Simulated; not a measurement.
Q: Each is relaxed and computed with DFT-r²SCAN with PAW potentials. Which is the only one with a gap?
(A) InP, CsCl type
(B) InF3, R-3c (In on 6b, F on 18e)
(C) Ti3InC, anti-perovskite
(D) InSb, P6_422 (In on 3c, Sb on 3d)

A: B, InF3, R-3c (In on 6b, F on 18e). InF3: gap 5.13 eV (indirect); Ti3InC: metal; InP: metal; InSb: metal. Constructed cells (a structure type filled with these elements, in neither database checked): InP, CsCl type. Typed or built starts, not in the databases checked: InSb, P6_422 (In on 3c, Sb on 3d). Not the usual ambient phase: InP, CsCl type; InSb, P6_422 (In on 3c, Sb on 3d). Standing as an ambient phase not checked: InF3, R-3c (In on 6b, F on 18e); Ti3InC, anti-perovskite. All cells were relaxed under the symmetry of their starts (and spin orders); stability against distortions was not tested throughout. Rows with no word on spin ran without spin polarisation. Spin–orbit coupling is left out wherever it is not named.

Potentials: the earlier of the program's two PAW sets. The files were generated under PBE; for other functionals the program regenerates the frozen cores, and for LDA and PBEsol the local potential too.
